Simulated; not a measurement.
LiIn in space group Fd-3m (No. 227; Li on 8a, In on 8b), a = b = c = 6.903 Å, α = β = γ = 90.00°; the cell used has 4 atoms.

Relaxed with PBE.

**Question.** Decompose the optical modes at the zone centre into irreducible representations, and say which are infrared and Raman allowed.

**Answer.** Point group m-3m: Γ_opt = T1u + 2T2g. Infrared: T1u. Raman: T2g.

**Question.** Assign frequencies (DFPT, PBE (plane waves, PAW)).

**Answer.** T2g 124, T1u 179, T2g 260 cm⁻¹.

The first step of the workflow began from a Materials Project structure, measured or hypothetical; the Crystallography Open Database files this formula in space group No. 227, but the cells were not matched. Whether it is the stable phase at ambient conditions was not checked. The cell was relaxed with PBE under the symmetry of its start; of distortions, only those at the zone centre were tested. As this level gives no gap, phonon frequencies hold no LO–TO term and depend on the k-mesh and smearing (Fermi–Dirac, 0.1 eV here).

Potentials: the later of the program's two PAW sets.
